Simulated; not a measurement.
**Substitution series in the rock salt structure**

A short materials screen. All rows share the structure (rock salt) and keep O fixed, while the element on the remaining site is varied. Ratios to the reference expose how stiffness follows bond length.

CdO serves as the reference.

**Data**

Methods, by column: bond length, volume per atom: PBEsol, relaxed cell; bulk modulus, shear modulus: PBEsol, elastic tensor, Hill average; gap: PBEsol.

Model: ln(d/d_ref), a natural logarithm; ln(K/K_ref), a natural logarithm; relative value = row/reference.

```csv
crystal,shortest bond (Å),V (Å³/atom),K (GPa),G (GPa),gap (eV),ln(d/d_ref),ln(K/K_ref),K (relative)
BaO (rock salt),2.745,20.68,77.8,37.6,1.84,0.157,−0.623,0.54
SrO (rock salt),2.561,16.80,93.8,59.5,3.20,0.088,−0.436,0.65
CaO (rock salt),2.384,13.54,116,80.1,3.54,0.016,−0.223,0.80
"CdO (rock salt), reference",2.345,12.90,145,48.5,0.00,0.000,0.000,1.00
MgO (rock salt),2.107,9.36,158,126,4.62,−0.107,0.086,1.09
FeO (rock salt),2.123,9.57,201,42.2,0.00,−0.099,0.327,1.39
```

Runs started from generated or typed cells of the structure named: CdO; MgO. Magnetic states: FeO ferromagnetic, the lowest of the collinear orders tried; real FeO orders antiferromagnetically at low temperature and is an insulator, so its row, a ferromagnetic metal, describes another state and its place in the ranking is tentative. No Hubbard U is applied to FeO; semilocal functionals delocalise d and f states too much, which shrinks gaps and can make false metals. No gap (0.00) means none at this level, which can close a small real gap. Spin–orbit coupling is left out unless named; it moves the gap of BaO, SrO by under 0.05 eV.

**Worked example**

Arithmetic for MgO:

1. ln(d/d_ref): ln(2.107/2.345) = −0.107
2. ln(K/K_ref): ln(158/145) = 0.086
3. relative bulk modulus: 158/145 = 1.09

**Result**

In order of relative bulk modulus, highest first: FeO (1.39 ± 0.069), MgO (1.09 ± 0.054), CdO (1.00 ± 0.050), CaO (0.80 ± 0.040), SrO (0.65 ± 0.032), BaO (0.54 ± 0.027). The ± follows from allowances picked for this note (bulk modulus 5 %), carried to first order and added in quadrature, each row's own inputs moving alone; ≈ joins neighbours closer than their two ± added in quadrature.

Bulk modulus falls with bond length in these rows (rank correlation −0.94 over 6 rows). The usual reason in ionic oxides: the Coulomb attraction between the ions weakens with distance, which softens the lattice.

A straight line through the two logarithms has slope −3.2 (r² = 0.91). For tetrahedral semiconductors Cohen's rule has the bulk modulus fall as d^−3.5, and a point-ion lattice gives d^−4.

**Caveats**

Members need not be the stable phase of their formula. Rows are a sample of the computed members of this series, without regard to agreement with measurement. Limits of the draw: no layered crystals, gaps over 0.2 eV where gaps are compared; for moduli and speeds, an anisotropy index under 2.5, no layered crystals. As a rule kept out of such tables: 4f compounds, cells found unstable in the tests at hand, cells close to a higher symmetry, and runs set to a pressure or over 12 % in volume from the crystal's fullest run.
